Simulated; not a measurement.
A run. Input:

Input:
```yaml
crystal:
  lattice:
    - [4.4581096516, 0.0, 0.0]
    - [0.0, 4.4581096516, 0.0]
    - [0.0, 0.0, 7.4636030316]
  atoms:
    - { symbol: Mn, position: [0.0, 0.0, 0.0], spin: 4.46 }
    - { symbol: Mn, position: [0.5, 0.5, 0.0], spin: 4.46 }
    - { symbol: Sr, position: [0.5, 0.0, 0.6671903518], spin: 0.03 }
    - { symbol: Sr, position: [0.0, 0.5, 0.3328096482], spin: 0.03 }
    - { symbol: Ge, position: [0.5, 0.0, 0.2019978695], spin: 0.0 }
    - { symbol: Ge, position: [0.0, 0.5, 0.7980021305], spin: 0.0 }
kpoints:
  mp_grid: { grid: [9, 9, 6] }
  band_path:
    path:
      - [[0.0, 0.0, 0.0], [0.0, 0.5, 0.0], [0.5, 0.5, 0.0], [0.0, 0.0, 0.0], [0.0, 0.0, 0.5], [0.0, 0.5, 0.5], [0.5, 0.5, 0.5], [0.0, 0.0, 0.5]]  # Γ-X-M-Γ-Z-R-A-Z
      - [[0.0, 0.5, 0.0], [0.0, 0.5, 0.5]]  # X-R
      - [[0.5, 0.5, 0.0], [0.5, 0.5, 0.5]]  # M-A
    npoints: 12
hamiltonian:
  xc: r2scan
  pseudopotentials: { kind: paw }
magnetization: { spin_polarized: true }
scf:
  n_extra_bands: 17
  convergence: { dr2_threshold: 0.0000000001 }
  occupations: { method: gaussian, width: 0.05 }
checkpoint: { write: metal.run }
output:
  forces: true
  stress: true
  eigenvalues: true
  cutoff_correction: 700 eV
  dos:
    e_range: [-15.0, 12.0]
    de: 0.05
    nscf_kmesh: { grid: [14, 14, 9] }
    projected: { site_lists: { cell: [Ge, Mn, Sr] } }
```

Output (shortened):

```
Pseudopotential: Mn, paw, valence charge 15
Pseudopotential: Sr, paw, valence charge 10
Pseudopotential: Ge, paw, valence charge 14
Functional definition: r2SCAN
Crystal: 6 atoms, lattice volume = 148.337 Å³
Basis set: ecut = 500 eV, 3767 PW (Γ), exchange–correlation on 144×144×240 points (64 copies of the dense FFT grid, shifted against one another)
Bands: 56, of which v1, the nominal top of the filled ones, is band 39 counted from 1 (38 counted from 0)
Symmetry: 16 space group operations
Space group: P4/nmm (ITA 129), of the structure as read, at distance tolerance 5.3e-5 Å
k-points: 60 of 486
Starting moments: Σ|m| = 8.98 μB on 4 of 6 sites
SCF iter   1: F=—  HF=-23526.406692 eV  |F-HF|=—  |Δ(HF+E_count)|=         —  Δρ=1.90e-2 (↑1.90e-2 ↓1.76e-2)  dr2=2.63e0  dr2_τ=2.06e-2  dr2_m=6.01e-2  M=9.189 μB ∫|m|=9.444 μB  β_m=1.00  ethr=3.10e-3  ⟨swp⟩=8.4  Hψ=32175  notcnv=0  defer=41
Mixer restart at iter 1: flushing history
preconditioner: auto → Kerker (q_TF=auto, 2.451 Å⁻¹)
spin=Collinear: Kerker preconditioning applied to the charge; magnetization (m = ρ↑ − ρ↓) channel mixes plain (no charge-response kernel on spin).
SCF iter   2: F=—  HF=-23526.723488 eV  |F-HF|=—  |Δ(HF+E_count)|=   3.17e-1  Δρ=1.27e-2 (↑1.27e-2 ↓1.26e-2)  dr2=1.34e0  dr2_τ=3.32e-3  dr2_m=2.82e-3  M=9.318 μB ∫|m|=9.719 μB  β_m=1.00  ethr=3.10e-3  ⟨swp⟩=2.1  Hψ=9348  notcnv=0  defer=964  κ⁻¹=1.0e0(r=1)
SCF iter   3: F=—  HF=-23526.815446 eV  |F-HF|=—  |Δ(HF+E_count)|=   9.20e-2  Δρ=5.63e-3 (↑5.34e-3 ↓5.63e-3)  dr2=1.83e-1  dr2_τ=1.30e-3  dr2_m=2.37e-3  M=9.428 μB ∫|m|=9.986 μB  β_m=1.00  ethr=1.71e-3  ⟨swp⟩=3.4  Hψ=11108  notcnv=0  defer=964  κ⁻¹=5.0e-2(r=2)…
SCF iter   4: F=—  HF=-23526.882939 eV  |F-HF|=—  |Δ(HF+E_count)|=         —  Δρ=3.00e-3 (↑2.83e-3 ↓3.00e-3)  dr2=6.14e-2  dr2_τ=3.34e-4  dr2_m=9.75e-4  M=9.369 μB ∫|m|=9.884 μB  β_m=1.00  ethr=2.35e-4  ⟨swp⟩=3.8  Hψ=12556  notcnv=0  defer=947
Mixer restart at iter 4: flushing history
SCF iter   5: F=—  HF=-23526.895501 eV  |F-HF|=—  |Δ(HF+E_count)|=   1.26e-2  Δρ=2.33e-3 (↑2.33e-3 ↓2.31e-3)  dr2=4.89e-2  dr2_τ=1.93e-4  dr2_m=1.66e-4  M=9.349 μB ∫|m|=9.826 μB  β_m=1.00  ethr=7.87e-5  ⟨swp⟩=2.0  Hψ=7984  notcnv=0  defer=945  κ⁻¹=1.0e0(r=1)
SCF iter   6: F=—  HF=-23526.920795 eV  |F-HF|=—  |Δ(HF+E_count)|=   2.53e-2  Δρ=1.28e-3 (↑1.02e-3 ↓1.28e-3)  dr2=2.00e-2  dr2_τ=4.52e-5  dr2_m=1.46e-4  M=9.324 μB ∫|m|=9.728 μB  β_m=1.00  ethr=6.27e-5  ⟨swp⟩=3.1  Hψ=11887  notcnv=0  defer=945  κ⁻¹=1.6e-2(r=2)…
SCF iter   7: F=—  HF=-23526.928100 eV  |F-HF|=—  |Δ(HF+E_count)|=   7.30e-3  Δρ=7.40e-4 (↑6.79e-4 ↓7.40e-4)  dr2=9.19e-3  dr2_τ=2.03e-5  dr2_m=4.06e-5  M=9.344 μB ∫|m|=9.782 μB  β_m=1.00  ethr=2.57e-5  ⟨swp⟩=2.9  Hψ=11589  notcnv=0  defer=937  κ⁻¹=6.9e-3(r=3)…
SCF iter   8: F=—  HF=-23526.929417 eV  |F-HF|=—  |Δ(HF+E_count)|=   1.32e-3  Δρ=5.26e-4 (↑5.26e-4 ↓4.13e-4)  dr2=2.06e-3  dr2_τ=9.31e-6  dr2_m=7.80e-5  M=9.355 μB ∫|m|=9.811 μB  β_m=1.00  ethr=1.18e-5  ⟨swp⟩=2.0  Hψ=9373  notcnv=0  defer=937  κ⁻¹=6.1e-3(r=4)
SCF iter  23: F=-23526.930528 eV  HF=-23526.930528 eV  |F-HF|=1.46e-11  |Δ(HF+E_count)|=  2.84e-10  Δρ=1.44e-7 (↑9.15e-8 ↓1.44e-7)  dr2=7.22e-11  dr2_τ=4.71e-13  dr2_m=2.15e-12  M=9.346 μB ∫|m|=9.776 μB  ethr=1.00e-12  ⟨swp⟩=10.8  Hψ=33793  notcnv=0
SCF 1 converged in 23 iterations: F = -23526.930528 eV  dr2 = 7.22e-11
WARN: an SCF from ferrimagnetic starting moments (-4.46, 4.46, 0.03, 0.03, 0.00, 0.00 Bohr magnetons, atom by atom) was not made, by what the run has read of …
Stability not checked (another_mixer)
NSCF: frozen V_eff on 111 k-points
NSCF: frozen V_eff on 180 k-points
SCF converged after 23 iterations
Magnetization: 9.3456 μB (43.6728 up, 34.3272 down)
Absolute magnetization: 9.7838 μB (∫|ρ↑−ρ↓|, with the PAW one-centre terms)
Spin contamination: 0.2538 ħ² per cell (⟨S²⟩ above its minimum at these occupations)
Per-site moments (μB) at R_I (Å): [(4.183407617122143, 1.1100496400968969), (4.183407617122142, 1.1100496400968969), (0.07656818929975902, 1.3612866001965633), (0.07656818929975817, 1.3612866001965633), (-0.05685232993754079, 1.110049640096897), …
Free energy (F): -23526.930528 eV
Harris-Foulkes:  -23526.930528 eV  (|F-HF|=1.46e-11)
Internal energy: -23526.927027 eV  (E = F + TS)
E sigma→0 (E₀):  -23526.928777 eV
Entropy (-TS):   -0.003501 eV (-0.583 meV/atom)
Estimated correction to a cutoff of 700 eV: -0.012890 eV
Fermi energy:    9.813741 eV
--- Per-component energies (eV) ---
  E_band       = -1134.263083
  E_kinetic    = 1311.435723
  E_local      = -12753.106300  (includes V_loc(G=0)·N_el)
  E_nonlocal   = 1745.192730
  E_hartree    = 5350.591033
  E_xc         = -680.519963
  E_vxc        = -807.359379  (∫ρ·V_xc dr)
  E_paw        = -12130.759145  (= ΣΔE_a)
  E_vpaw       = -1379.714131  (= ΣTr[D̂ρ^β])
  E_aug_tail   = 0.000020  (compensation charges beyond the density's cutoff)
  E_vtau       = 48.105597  (kinetic-family band-sum trace: ∫τ·v_τ [+ j·A + Jᵃ·Aᵃ] dr)
  E_ewald      = -6366.731434
  E_core_change = -3.029691  (= ΣΔE_core)
  E_smearing   = -0.003501  (= −TS)
  E_closure    =  0.000000  (closes the sum)
  Σ components = -23526.930528   (vs F -23526.930528, Δ=0.00e0)
  [band-id]    e_kinetic+e_local+e_nonlocal+2·e_hartree+e_vxc+e_vpaw+e_augmentation_tail+e_vtau = -1134.263674   (vs E_band -1134.263083, Δ=-5.91e-4)
--- Forces (eV/Å), atoms counted from 1 ---
  atom   1  Mn     0.00000000     0.00000000     0.00000000
  atom   2  Mn     0.00000000     0.00000000     0.00000000
  atom   3  Sr     0.00000000     0.00000000     0.00048021
  atom   4  Sr     0.00000000     0.00000000    -0.00048021
  atom   5  Ge     0.00000000     0.00000000    -0.00061840
  atom   6  Ge     0.00000000     0.00000000     0.00061840
  max |Σ_I F_I| component: 2.08e-17 eV/Å
--- Stress (GPa, compression-positive) ---
       -0.001658       0.000000       0.000000
        0.000000      -0.001658       0.000000
        0.000000       0.000000       0.004198
  P = ⅓ Tr σ = 0.0003 GPa (0.003 kbar)
--- Band table (eV; the first three rows and the last of 120) ---
  k-point 0 ↑: bands = ["-75.9016", "-75.8976", "-43.4227", "-43.4174", "-43.3643", "-43.3643", "-43.3374", "-43.3374", "-27.4045", "-27.3810", "-14.6796", "-14.6796", "-14.6780", "-14.6780", "-14.6751", "-14.6750", "-14.6686", "-14.6672", "-14.6596", …
  k-point 1 ↑: bands = ["-75.9016", "-75.8976", "-43.4227", "-43.4174", "-43.3643", "-43.3643", "-43.3374", "-43.3374", "-27.4044", "-27.3811", "-14.6795", "-14.6795", "-14.6781", "-14.6781", "-14.6755", "-14.6747", "-14.6686", "-14.6672", "-14.6596", …
  k-point 2 ↑: bands = ["-75.9016", "-75.8976", "-43.4227", "-43.4174", "-43.3643", "-43.3643", "-43.3374", "-43.3374", "-27.4043", "-27.3812", "-14.6794", "-14.6794", "-14.6782", "-14.6782", "-14.6758", "-14.6745", "-14.6686", "-14.6672", "-14.6596", …
  k-point 59 ↓: bands = ["-70.1178", "-70.1177", "-37.6464", "-37.6462", "-37.6084", "-37.6073", "-37.5667", "-37.5656", "-27.3398", "-27.3391", "-14.6819", "-14.6819", "-14.6795", "-14.6794", "-14.6735", "-14.6735", "-14.6695", "-14.6695", "-14.6685", …
```

Cost: about 18 core-minutes (a rough figure) on shared cores.

The workflow started from an entry of the Crystallography Open Database (COD). Whether it is the stable phase at ambient conditions was not checked. Symmetry was held in the r²SCAN relaxation; whether a distortion lowers the energy is not shown. Spin order of the final state: ferromagnetic, the only order run, not a proven ground state. The program gave a warning on the electronic state, which may not be the lowest. For itinerant 3d metals, meta-GGAs of the SCAN family and hybrids are commonly reported to give too large moments. Scalar-relativistic: spin–orbit coupling is off unless named, which matters more the heavier the elements.

Potentials: the later of the program's two PAW sets.

The program is a plane-wave DFT code.
